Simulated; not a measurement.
A run. Input:

Input:
```yaml
crystal:
  lattice:
    - [3.0950069234, 0.0, 0.0]
    - [-1.5475034617, 2.6803546206, 0.0]
    - [0.0, 0.0, 15.1863057393]
  atoms:
    - { symbol: Si, position: [0.3333333333, 0.6666666667, 0.832995412] }
    - { symbol: Si, position: [0.6666666667, 0.3333333333, 0.332995412] }
    - { symbol: Si, position: [0.6666666667, 0.3333333333, 0.6665034417] }
    - { symbol: Si, position: [0.3333333333, 0.6666666667, 0.1665034417] }
    - { symbol: Si, position: [0.0, 0.0, 0.4997252169] }
    - { symbol: Si, position: [0.0, 0.0, 0.9997252169] }
    - { symbol: C, position: [0.0, 0.0, 0.874372171] }
    - { symbol: C, position: [0.0, 0.0, 0.374372171] }
    - { symbol: C, position: [0.3333333333, 0.6666666667, 0.7079998595] }
    - { symbol: C, position: [0.6666666667, 0.3333333333, 0.2079998595] }
    - { symbol: C, position: [0.6666666667, 0.3333333333, 0.5415138988] }
    - { symbol: C, position: [0.3333333333, 0.6666666667, 0.0415138988] }
kpoints:
  mp_grid: { grid: [10, 10, 2] }
basis: { xc_grid: 2 }
hamiltonian:
  xc: pbe
  pseudopotentials: { paw: { folder: ./paw }, kind: paw }
scf:
  occupations: { method: gaussian, width: 0.01 }
relax:
  f_tol: 0.01
  max_steps: 60
  cell: { stress_tol: 0.03 }
output: { eigenvalues: true }
```

Output (shortened):

```
Pseudopotential: Si, paw, valence charge 4
Pseudopotential: C, paw, valence charge 4
Functional definition: PBE
Crystal: 12 atoms, lattice volume = 125.981 Å³
Basis set: ecut = 420 eV, 2451 PW (Γ), exchange–correlation on 48×48×216 points (8 copies of the dense FFT grid, shifted against one another)
Bands: 36, of which v1, the nominal top of the filled ones, is band 24 counted from 1 (23 counted from 0)
Symmetry: 12 space group operations
Space group: P63mc (ITA 186), of the structure as read, at distance tolerance 5.0e-5 Å
k-points: 28 of 200
SCF iter   1: F=—  HF=-5331.731801 eV  |F-HF|=—  |Δ(HF+E_count)|=         —  Δρ=1.35e-1  dr2=2.85e1  ethr=3.10e-3  ⟨swp⟩=7.2  Hψ=5321  notcnv=0  defer=11
preconditioner: auto → none
SCF iter   2: F=—  HF=-5323.140876 eV  |F-HF|=—  |Δ(HF+E_count)|=    8.59e0  Δρ=3.44e-2  dr2=1.08e0  ethr=3.10e-3  ⟨swp⟩=4.1  Hψ=2579  notcnv=0  defer=182
SCF iter   3: F=—  HF=-5322.984410 eV  |F-HF|=—  |Δ(HF+E_count)|=   1.56e-1  Δρ=1.22e-2  dr2=9.69e-2  ethr=2.24e-3  ⟨swp⟩=2.5  Hψ=1544  notcnv=0  defer=182
SCF iter   4: F=—  HF=-5322.985726 eV  |F-HF|=—  |Δ(HF+E_count)|=   1.32e-3  Δρ=7.39e-4  dr2=1.67e-3  ethr=2.02e-4  ⟨swp⟩=2.4  Hψ=1176  notcnv=0  defer=182
SCF iter   5: F=—  HF=-5322.985639 eV  |F-HF|=—  |Δ(HF+E_count)|=   8.70e-5  Δρ=3.23e-4  dr2=1.21e-4  ethr=3.47e-6  ⟨swp⟩=2.9  Hψ=1573  notcnv=0  defer=182
SCF iter   6: F=—  HF=-5322.985668 eV  |F-HF|=—  |Δ(HF+E_count)|=   2.84e-5  Δρ=8.35e-5  dr2=7.71e-6  ethr=2.51e-7  ⟨swp⟩=2.0  Hψ=1382  notcnv=0  defer=182
SCF iter   7: F=—  HF=-5322.985576 eV  |F-HF|=—  |Δ(HF+E_count)|=   9.14e-5  Δρ=1.93e-5  dr2=3.64e-7  ethr=1.61e-8  ⟨swp⟩=2.0  Hψ=1505  notcnv=0  defer=182
SCF iter   8: F=-5322.985576 eV  HF=-5322.985576 eV  |F-HF|=5.18e-9  |Δ(HF+E_count)|=   4.34e-8  Δρ=3.95e-6  dr2=1.34e-8  ethr=2.08e-10  ⟨swp⟩=15.0  Hψ=6555  notcnv=0
SCF 1 converged in 8 iterations: F = -5322.985576 eV  dr2 = 1.34e-8
relax step   1: F+E_penalty+E_count = -5322.98557622 eV  Δ(F+E_penalty+E_count) = +0.000e0 eV  max|allowed force component| = 1.963e-4 eV/Å  Δτ_max = 0.0000 Å  P = +0.000 GPa  Ω = 125.981 Å³  (8 SCF iters, dr2 threshold 1.00e-7 eV, accepted)
Crystal: 12 atoms, lattice volume = 125.981 Å³
iter 1 solved again at ethr=6.01e-8 eV; its pass at ethr=3.10e-3 eV (dr2=2.88e-5 eV) is discarded
SCF iter   1: F=—  HF=-5322.985665 eV  |F-HF|=—  |Δ(HF+E_count)|=         —  Δρ=5.34e-6  dr2=2.35e-8  ethr=6.01e-8  ⟨swp⟩=4.3  Hψ=9224  notcnv=0
preconditioner: auto → none
SCF iter   2: F=—  HF=-5322.985576 eV  |F-HF|=—  |Δ(HF+E_count)|=   8.86e-5  Δρ=3.00e-6  dr2=6.35e-9  ethr=4.90e-11  ⟨swp⟩=3.0  Hψ=2153  notcnv=0
SCF iter   3: F=—  HF=-5322.985576 eV  |F-HF|=—  |Δ(HF+E_count)|=   1.48e-9  Δρ=1.80e-6  dr2=1.82e-9  ethr=1.32e-11  ⟨swp⟩=2.0  Hψ=1522  notcnv=0
SCF iter   4: F=—  HF=-5322.985576 eV  |F-HF|=—  |Δ(HF+E_count)|=   1.99e-9  Δρ=4.08e-7  dr2=2.77e-10  ethr=3.79e-12  ⟨swp⟩=2.0  Hψ=1655  notcnv=0
iter 5 did not close the SCF: its close was put off for the readings that it lacked (scf_convergence_deferred on its scf_iter line)
SCF iter   5: F=-5322.985576 eV  HF=-5322.985576 eV  |F-HF|=2.00e-11  |Δ(HF+E_count)|=  6.37e-11  Δρ=1.88e-7  dr2=3.85e-11  ethr=1.00e-12  ⟨swp⟩=2.2  Hψ=1426  notcnv=0
SCF iter   6: F=-5322.985576 eV  HF=-5322.985576 eV  |F-HF|=9.09e-13  |Δ(HF+E_count)|=  7.28e-12  Δρ=1.03e-7  dr2=7.66e-12  ethr=1.00e-12  ⟨swp⟩=3.0  Hψ=3354  notcnv=0
SCF 2 converged in 6 iterations: F = -5322.985576 eV  dr2 = 7.66e-12
relax step   2: F+E_penalty+E_count = -5322.98557622 eV  Δ(F+E_penalty+E_count) = -5.672e-9 eV  max|allowed force component| = 2.120e-4 eV/Å  Δτ_max = 0.0000 Å  P =  0.000 GPa  Ω = 125.981 Å³  stress off target by 3.42e-3 GPa  SCF on the basis re-selected at …
basis re-selected at this cell: Δ(F+E_penalty+E_count) = -5.672e-9 eV, ΔP =  0.000 GPa vs the last step
the relaxation is at rest under the 12 symmetry operations that the run kept from its start: a minimum is not shown …
SCF converged after 6 iterations
Free energy (F): -5322.985576 eV
Harris-Foulkes:  -5322.985576 eV  (|F-HF|=9.09e-13)
Internal energy: -5322.985576 eV  (E = F + TS)
E sigma→0 (E₀):  -5322.985576 eV
Fermi energy:    10.358578 eV
--- Per-component energies (eV) ---
  E_band       = 165.078434
  E_kinetic    = 795.464549
  E_local      = -579.685026  (includes V_loc(G=0)·N_el)
  E_nonlocal   = 270.023884
  E_hartree    = 192.668420
  E_xc         = -632.470882
  E_vxc        = -650.177279  (∫ρ·V_xc dr)
  E_paw        = -3669.420622  (= ΣΔE_a)
  E_vpaw       = -55.884827  (= ΣTr[D̂ρ^β])
  E_aug_tail   = 0.000315  (compensation charges beyond the density's cutoff)
  E_ewald      = -1699.566214
  E_smearing   =  0.000000  (= −TS)
  E_closure    = 0.000000  (closes the sum)
  Σ components = -5322.985576   (vs F -5322.985576, Δ=0.00e0)
  [band-id]    e_kinetic+e_local+e_nonlocal+2·e_hartree+e_vxc+e_vpaw+e_augmentation_tail = 165.078455   (vs E_band 165.078434, Δ=2.18e-5)
--- Forces (eV/Å), atoms counted from 1 ---
  atom   1  Si     0.00000000     0.00000000    -0.00020036
  atom   2  Si     0.00000000     0.00000000    -0.00020036
  atom   3  Si     0.00000000     0.00000000    -0.00013746
  atom   4  Si     0.00000000     0.00000000    -0.00013746
  atom   5  Si     0.00000000     0.00000000    -0.00009132
  atom   6  Si     0.00000000     0.00000000    -0.00009132
  atom   7  C      0.00000000     0.00000000     0.00021129
  atom   8  C      0.00000000     0.00000000     0.00021129
  atom   9  C      0.00000000     0.00000000     0.00014563
  atom  10  C      0.00000000     0.00000000     0.00014563
  atom  11  C      0.00000000     0.00000000     0.00006783
  atom  12  C      0.00000000     0.00000000     0.00006783
  max |Σ_I F_I| component: 8.78e-6 eV/Å
--- Stress (GPa, compression-positive) ---
       -0.001886       0.000000       0.000000
        0.000000      -0.001886       0.000000
        0.000000       0.000000       0.003421
  P = ⅓ Tr σ = -0.0001 GPa (-0.001 kbar)
--- Band table (eV; the first three rows and the last of 28) ---
  k-point 0: bands = ["-6.0021", "-5.4868", "-5.4518", "-3.9770", "-3.9484", "-2.4894", "0.8334", "3.1436", "3.1817", "6.9254", "6.9520", "8.2004", "8.2004", "8.3873", "8.3873", "8.4939", "8.4939", "8.9614", "8.9614", "9.0417", "9.0417", "9.3079", "9.3430", …
  k-point 1: bands = ["-5.8680", "-5.8680", "-4.8210", "-4.8210", "-3.0202", "-3.0202", "1.5818", "1.5818", "5.0292", "5.0292", "8.2593", "8.2593", "8.2593", "8.2593", "8.5787", "8.5787", "8.7071", "8.7071", "8.7071", "8.7071", "9.2475", "9.2475", "9.2475", …
  k-point 2: bands = ["-5.8305", "-5.3179", "-5.2823", "-3.8166", "-3.7877", "-2.3454", "0.9893", "3.2520", "3.2905", "6.8261", "6.8696", "7.2676", "7.5756", "7.6699", "7.8773", "8.1336", "8.2070", "8.3468", "8.4222", "8.7245", "8.8249", "8.8823", "9.1975", …
  k-point 27: bands = ["-1.9473", "-1.9473", "-1.4720", "-1.4720", "-1.1445", "-1.1445", "1.8668", "1.8668", "2.1733", "2.1733", "2.5590", "2.5590", "3.6970", "3.6970", "4.3318", "4.3318", "4.8076", "4.8076", "6.0258", "6.0258", "6.9462", "6.9462", "7.1731", …
--- Relaxed structure (1 steps of the walk, 1 accepted, 1 SCFs on fresh bases) ---
  F+E_penalty+E_count = -5322.98557622 eV   max|allowed force component| = 2.120e-4 eV/Å   (the final SCF, on the basis selected at the relaxed cell)
  cell:  # Å, volume = 125.9813 Å³
    - [3.0950069234270674, 0.0, 0.0]
    - [-1.5475034617135337, 2.6803546205765594, 0.0]
    - [0.0, 0.0, 15.1863057393]
  atoms:
    - { symbol: Si, position: [0.3333333333333333, 0.6666666666666666, 0.8329954119999999] }
    - { symbol: Si, position: [0.6666666666666666, 0.3333333333333333, 0.332995412] }
    - { symbol: Si, position: [0.6666666666666666, 0.3333333333333333, 0.6665034416999999] }
    - { symbol: Si, position: [0.3333333333333333, 0.6666666666666666, 0.16650344169999998] }
    - { symbol: Si, position: [0.0, 0.0, 0.4997252169] }
    - { symbol: Si, position: [0.0, 0.0, 0.9997252168999999] }
    - { symbol: C, position: [0.0, 0.0, 0.8743721709999999] }
    - { symbol: C, position: [0.0, 0.0, 0.374372171] }
    - { symbol: C, position: [0.3333333333333333, 0.6666666666666666, 0.7079998594999999] }
    - { symbol: C, position: [0.6666666666666666, 0.3333333333333333, 0.2079998595] }
    - { symbol: C, position: [0.6666666666666666, 0.3333333333333333, 0.5415138988] }
    - { symbol: C, position: [0.3333333333333333, 0.6666666666666666, 0.0415138988] }
```

Cost: roughly 14 core-seconds on shared cores.

Space group P6_3mc (6H polytype). The workflow started from a Materials Project entry (that database holds measured and hypothetical structures alike). Its Si–C bilayers are stacked ABCACB, as in ordinary 6H-SiC. Symmetry was held in the PBE relaxation; its stability against distortions is not shown here.

Potentials: the earlier of the program's two PAW sets.

The program is a plane-wave DFT code.
